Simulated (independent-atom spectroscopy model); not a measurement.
## Photoelectron survey of CsYbCl₃

Material: CsYbCl₃, density 4.287 g/cm³ (from a DFT-relaxed cell). Simulated without chemical shifts from Dirac-Slater cross sections, dipole angular factors and TPP-2M paths; analyser transmission is flat. The TPP-2M gap parameter is set to 0, which shortens the paths if the solid is an insulator. Listed are full shells bound by more than 14 eV, with kinetic energy above 150 eV and area above 1 % of the strongest (a doublet is listed only if both partners pass the cuts on binding and kinetic energy, and then whole if its stronger partner passes 1 %); Auger lines and the 2s levels of N, O and F are left out, and shallow levels are bands in real solids.

Conditions: photon energy 1486.7 eV, 90° between source and analyser.

Peaks as binding energy (eV) (assignment, relative intensity): 18.0 (Cl 3s, 4.5), 22.7 (Cs 5s, 1.5), 24.1 (Yb 5p3/2, 4.6), 30.3 (Yb 5p1/2, 2.2), 52.0 (Yb 5s, 2.5), 77.5 (Cs 4d5/2, 21.9), 79.8 (Cs 4d3/2, 15.3), 161.3 (Cs 4p3/2, 18.5), 172.4 (Cs 4p1/2, 9.0), 182.4 (Yb 4d5/2, 53.7), 191.2 (Yb 4d3/2, 36.9), 200.0 (Cl 2p3/2, 29.0), 202.0 (Cl 2p1/2, 14.8), 232.3 (Cs 4s, 7.8), 270.0 (Cl 2s, 36.3), 339.7 (Yb 4p3/2, 29.4), 388.7 (Yb 4p1/2, 12.3), 480.5 (Yb 4s, 10.5), 726.6 (Cs 3d5/2, 100.0), 740.5 (Cs 3d3/2, 68.0), 1003.0 (Cs 3p3/2, 37.6), 1071.0 (Cs 3p1/2, 15.6), 1211.0 (Cs 3s, 9.3).

Problem. How do the shares of the listed intensity compare with the atomic fractions?

Solution. Cs: 56.3 % of the intensity, 20.0 % of the atoms; Yb: 28.1 % of the intensity, 20.0 % of the atoms; Cl: 15.6 % of the intensity, 60.0 % of the atoms. Subshell cross sections and mean free paths differ from peak to peak.
